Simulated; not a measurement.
With LDA (plane waves, PAW), WO₃ in the ReO3 type structure (Pm-3m) relaxes to a = 3.776 Å. W has 6 nearest neighbours from 1.89 Å (octahedral); O has 2 nearest neighbours from 1.89 Å (linear). Against the elements it lies at -2.22 eV/atom, with no fitted shifts.

The Kohn–Sham gap is 0.55 eV (indirect). The valence maximum lies at R and the conduction minimum at Γ.

The bulk modulus is 260 GPa. The relaxed-ion elastic constants in GPa are C11 = 684, C12 = 48.9, C44 = 70.2. The elastic constants imply a Debye temperature near 607 K. Perturbation theory gives ε∞ = 9.23. Born charges are W +13.23, O -4.41 e. The phonon dispersion is unstable, down to 292i cm⁻¹. Without the LO–TO term the highest mode at Γ lies at 73.4 meV.

The workflow started from a Materials Project entry (that database holds measured and hypothetical structures alike); the Crystallography Open Database copy checked does not list it. COD files the formula under space group No. 2, 14, 62, 129, 130, 191, so this cell is another polymorph or a model. Its standing as an ambient phase is unchecked. Symmetry was held in the LDA relaxation. The run is not spin-polarised. No Hubbard U is applied. The references are the lowest solids computed at this level, not always the standard phases (solids in place of the gases). Spin–orbit coupling is left out wherever it is not named.

Potentials: the later of the program's two PAW sets.
